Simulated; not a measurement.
MoP:
```xyz
2
Lattice="3.1914 0.0000 0.0000 -1.5957 2.7639 0.0000 0.0000 0.0000 3.1568" Properties=species:S:1:pos:R:3 pbc="T T T"
Mo     0.0000     0.0000     0.0000
P      0.0000     1.8426     1.5784
```

Relaxed with LDA.

**Question.** Decompose the optical modes at the zone centre into irreducible representations, and say which are infrared and Raman allowed.

**Answer.** Point group -6m2: Γ_opt = A2'' + E'. Infrared: A2'', E'. Raman: E'.

**Question.** Assign frequencies (DFPT, LDA (plane waves, PAW)).

**Answer.** A2'' 413, E' 414 cm⁻¹.

Space group P-6m2. The LDA relaxation kept the symmetry of its start. No spin polarisation was allowed. As this level gives no gap, phonon frequencies hold no LO–TO term and depend on the k-mesh and smearing (Fermi–Dirac, 0.1 eV here).

Potentials: the earlier of the program's two PAW sets. The files were generated under PBE; for other functionals the program regenerates the frozen cores, and for LDA and PBEsol the local potential too.
